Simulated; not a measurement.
KNaCl₂: what symmetry allows forces and stress to be

```xyz
4
Lattice="2.0077 1.1591 6.8960 -2.0077 1.1591 6.8960 0.0000 -2.3183 6.8960" Properties=species:S:1:pos:R:3 pbc="T T T"
K     0.0000    0.0000   10.3441
Na    0.0000    0.0000    0.0000
Cl    0.0000    0.0000   15.4592
Cl    0.0000    0.0000    5.2289
```

Level of theory: DFT PBE, scalar-relativistic, plane waves, PAW.

Cutoff 420 eV; k points 6×6×6 on the computed 4-atom cell (Γ-centred); Gaussian smearing, width 0.02 eV; no spin polarisation.

This distorted cell has space group R-3m, with 12 operations.

Task: Without a calculation: in which directions can each atom feel a force?

Result: A force must be left unchanged by every operation that keeps its atom in place, so it lies in the space that those operations leave fixed. Atoms that the group maps onto each other feel forces of one size.
```
atom site symmetry operations at the site equivalent to atom allowed force (Cartesian)
  K1            -3m                      12                   1                       none
 Na2            -3m                      12                   2                       none
 Cl3             3m                       6                   3   along (0.00, 0.00, 1.00)
 Cl4             3m                       6                   3   along (0.00, 0.00, 1.00)
```

That leaves 1 independent force component of 12. A relaxation in this cell that keeps the symmetry moves the atoms in these directions alone.

Task: And the stress tensor?

Result: It must be invariant under the point group, which leaves 2 independent components: yz, xz, xy vanish; xx = yy.

Task: Do the computed values obey this?

Result: Yes. Forces (eV/Å):
```
K1   0.000  0.000  0.000
Na2  0.000  0.000  0.000
Cl3  0.000  0.000 -0.647
Cl4  0.000  0.000  0.647
```

Stress (GPa, compression positive, xx yy zz yz xz xy): 4.27 4.27 3.64 0.00 0.00 0.00. The program imposes the same operations on density, forces and stress, so this confirms the analysis and is no independent test of the calculation.

Timing: the PBE single point behind this (4 atoms in its input) needed 2.3 s of wall time on one thread (processor not recorded). The program was a development build.
